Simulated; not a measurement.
YAl$_{2}$Si$_{2}$:
```
YAl2Si2
1.0
    4.21050     0.00000     0.00000
   -2.10525     3.64640     0.00000
    0.00000     0.00000     6.56173
Y Al Si
1 2 2
Cartesian
  0.00000   0.00000   0.00000
  2.10525   1.21547   2.32872
  0.00000   2.43093   4.23301
  2.10525   1.21547   4.85584
  0.00000   2.43093   1.70589
```

Relaxed with PBE. Special points in fractions of this cell's reciprocal vectors: Γ (0.000, 0.000, 0.000); M (0.500, 0.000, 0.000); K (0.333, 0.333, 0.000); A (0.000, 0.000, 0.500); L (0.500, 0.000, 0.500); H (0.333, 0.333, 0.500).

**Question.** List the band energies nearest the Fermi level at these points for plane-wave PAW PBE.

**Answer.** In eV from the Fermi level; about four levels below and three above (degenerate sets whole), none deeper than 8.9 eV; points with the same levels are listed once.

```
k                          below           above
-  -----------------------------  --------------
Γ  -2.49 -2.49 -0.69 -0.39 -0.39  0.52 0.52 0.59
M        -3.10 -3.08 -2.27 -1.30  1.97 2.02 2.83
K        -5.10 -3.01 -3.01 -2.64  1.01 2.23 2.23
A  -1.85 -1.85 -1.76 -1.76 -0.34  0.23 0.23 1.07
L        -2.86 -1.67 -1.21 -0.88  0.05 1.35 1.77
H        -4.53 -3.77 -2.15 -2.15  0.64 0.64 2.01
```

Space group P-3m1. The workflow started from a Materials Project entry (that database holds measured and hypothetical structures alike); the Crystallography Open Database files this formula in space group No. 164, but the cells were not matched. Whether it is the stable phase at ambient conditions was not checked. The cell was relaxed with PBE under the symmetry of its start; its stability against distortions is not shown here. The run is not spin-polarised. Scalar-relativistic: spin–orbit coupling is off unless named, which matters more the heavier the elements.

Potentials: the earlier of the program's two PAW sets.
